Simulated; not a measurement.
Which starts lead to the lowest In2S cell?

Level of theory: DFT PBE, scalar-relativistic, plane waves, PAW. The screen uses 420 eV, coarse Γ-centred meshes (up to 0.6 Å⁻¹ on the start cell), Gaussian smearing of 0.15 eV, tolerances of 0.08 eV/Å and 0.8 GPa and 16 steps at most, with the symmetry of each start kept. No spin polarisation. Energies are free energies per atom, good to about 0.1 eV/atom between metallic cells, end volumes are rough, and groups of ends are read at 0.1 Å.

The candidates are structure types from databases with the species swapped and random cells on Wyckoff sites, with guessed sizes.

| # | made from | sites | V start (Å³/atom) |
| --- | --- | --- | --- |
| 1 | YbAg2 cell (I4/mmm) | In 4e; S 2a | 25.3 |
| 2 | random sites (P4/mmm) | In 2g; S 1a | 30.5 |
| 3 | random sites (P-6m2) | In 2g; S 1e | 28.0 |
| 4 | VSe2 cell (P-3m1) | In 2d; S 1a | 22.8 |
| 5 | MoPt2 cell (Immm) | In 4i; S 2a | 22.0 |
| 6 | random sites (F-43m) | In 16e; S 4d, 4c | 30.1 |
| 7 | random sites (Amm2) | In 2a, 2a; S 2b | 26.8 |
| 8 | random sites (P6/mmm) | In 2c; S 1b | 29.8 |
| 9 | Tl2Pd cell (I4/mcm) | In 8h; S 4a | 20.3 |
| 10 | random sites (I-4m2) | In 4f, 2c, 2d; S 4e | 29.7 |
| 11 | NaAg2 cell (Fd-3m) | In 16c; S 8b | 25.2 |
| 12 | Pr2In cell (P6_3/mmc) | In 2d, 2a; S 2c | 26.7 |
| 13 | CrSb2 cell (Pnnm) | In 4g; S 2a | 24.9 |
| 14 | random sites (P4/mmm) | In 2h; S 1a | 29.8 |
| 15 | random sites (P4mm) | In 4d; S 1a, 1a | 24.0 |
| 16 | random sites (P4_2/mnm) | In 4f; S 2b | 23.8 |
| 17 | random sites (P4/mmm) | In 2f; S 1a | 23.8 |
| 18 | LiMg2 cell (P6_3/mmc) | In 4f; S 2c | 33.2 |
| 19 | SrGa2 cell (P6/mmm) | In 2d; S 1a | 28.4 |
| 20 | random sites (Pmm2) | In 1d, 1a, 1c, 1d; S 1b, 1a | 30.7 |
| 21 | random sites (P4_2mc) | In 2a, 2c; S 2b | 30.2 |
| 22 | random sites (P6/mmm) | In 4h; S 2d | 30.5 |
| 23 | random sites (Amm2) | In 4c, 4e; S 2a, 2b | 30.7 |
| 24 | random sites (Cm) | In 2a, 2a; S 2a | 27.7 |
| 25 | Te2Au cell (C2/m) | In 4i; S 2a | 22.4 |
| 26 | random sites (R3m) | In 3a, 3a; S 3a | 25.6 |
| 27 | Na2O cell (R-3m) | In 6c, 6c; S 6c | 24.6 |
| 28 | random sites (Pmmn) | In 4e; S 2a | 24.0 |
| 29 | random sites (Fdd2) | In 16b; S 8a | 23.8 |
| 30 | Hg2Rh cell (P4/mmm) | In 2e; S 1a | 22.8 |
| 31 | In2Pt cell (Fm-3m) | In 8c; S 4a | 23.9 |
| 32 | Cu2Se cell (F-43m) | In 4c, 4b; S 4a | 23.0 |
| 33 | random sites (P-6m2) | In 1a, 1b; S 1f | 25.8 |
| 34 | random sites (Cmmm) | In 4j; S 2d | 28.9 |
| 35 | KHg2 cell (Imma) | In 8h; S 4e | 25.2 |
| 36 | random sites (P4/nmm) | In 2c, 2a; S 2c | 26.0 |

Question: What does the screen give?

Answer: The lowest end has space group R-3m (No. 166) and 25.7 Å³/atom; only candidate 27 reaches it. The lowest start before relaxing, candidate 25, ends close behind. 6 other ends lie within 0.1 eV/atom of it, so the top isn't resolved yet.

```
 #  E start (eV/atom)  E end (eV/atom)  end group  V end (Å³/atom)       finished  same end as
27               0.58             0.00       R-3m             25.7            yes            -
25               0.19             0.02      P-3m1             27.2            yes            -
 4               0.46             0.04      P-3m1             26.3            yes           25
29               0.89             0.06       Fdd2             27.4            yes            -
24               2.22             0.08         Cm             27.6            yes            -
26               1.33             0.08        R3m             28.4            yes            -
18               0.80             0.09   P6_3/mmc             27.4            yes            -
20               0.49             0.10       Pmm2             29.0            yes            -
 3               0.53             0.10      P-6m2             34.9            yes            -
 7               1.34             0.14       Cmmm             33.6            yes            -
21               1.14             0.15     P4_2mc             27.5            yes            -
 1               0.33             0.15     I4/mmm             24.1            yes            -
 5               0.49             0.15     I4/mmm             24.0            yes            1
35               0.53             0.15       Imma             26.7  stopped early            -
13               0.21             0.17       Pnnm             27.0            yes            -
28               0.58             0.17       Pmmn             27.7            yes            -
 9               0.52             0.18     I4/mcm             26.3            yes            -
14               1.17             0.22     P4/mmm             30.0            yes            -
30               0.54             0.25     P4/mmm             28.2            yes            -
36               0.48             0.27     P4/nmm             32.8            yes            -
31               0.53             0.30      Fm-3m             31.3            yes            -
12               0.33             0.33   P6_3/mmc             26.7            yes            -
16               0.94             0.33   P4_2/mnm             32.4            yes            -
15               4.84             0.33     P4/mmm             48.4            yes            -
23               1.99             0.34       Amm2             33.5            yes            -
 2               0.67             0.35     P4/mmm             25.7            yes            -
10               3.28             0.35     I4/mmm             29.5            yes            -
32               0.60             0.37      F-43m             29.6            yes            -
33               0.87             0.43      P-6m2             36.2            yes            -
 8               1.37             0.46     P6/mmm             26.3            yes            -
19               0.89             0.46     P6/mmm             26.2            yes            8
34               2.90             0.52       Cmmm             33.2  stopped early            -
17               6.87             0.61     P4/mmm             29.2  stopped early            -
11               0.68             0.67      Fd-3m             26.6            yes            -
22               1.24             0.68     P6/mmm             38.4            yes            -
 6               1.53             0.68      F-43m             44.2            yes            -
```

Energies count from the lowest end; groups are read at 0.1 Å. Cells stopped early, at the step cap or the time limit, are upper bounds. Ends are matched loosely, so a merged end can be a slightly distorted copy, and ends listed apart can be strained forms of one structure.

The runs shown took about 16 CPU minutes on Intel(R) Xeon(R) Platinum 8259CL CPU @ 2.50GHz (Skylake/Cascade Lake), a shared host. Some types were kept out of the candidates beforehand, so the set may lack a known form.
